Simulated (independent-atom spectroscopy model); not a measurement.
**Angle-resolved photoemission from 1.7 nm In on Si**

Model calculation of the angle-resolved photoelectron peak ratio of a uniform film on a substrate, with effective attenuation lengths from TPP-2M inelastic mean free paths (nominal band gaps) corrected for elastic scattering by the single-scattering albedo, Dirac-Hartree-Slater cross sections, magic-angle geometry in the dipole approximation. Angles are from the surface normal. Film In (6.91 g/cm³) on Si (2.33 g/cm³), photon energy 1486.7 eV, peaks In 3d5/2 (film) and Si 2s (substrate).

Attenuation lengths: 2.00 nm for the film peak in the film, 2.48 nm for the substrate peak in the film and 2.75 nm in the substrate.

The ratio is R = R∞·[1 − exp(−d/(L_f cos θ))]/exp(−d/(L_s cos θ)), with L_f and L_s the first two lengths and R∞ = 7.243 the ratio of the bulk signals, which holds the third.

| emission angle (°) | film/substrate ratio |
| --- | --- |
| 0 | 8.22 |
| 10 | 8.39 |
| 20 | 8.94 |
| 30 | 9.99 |
| 40 | 11.9 |
| 45 | 13.4 |
| 50 | 15.4 |
| 55 | 18.5 |
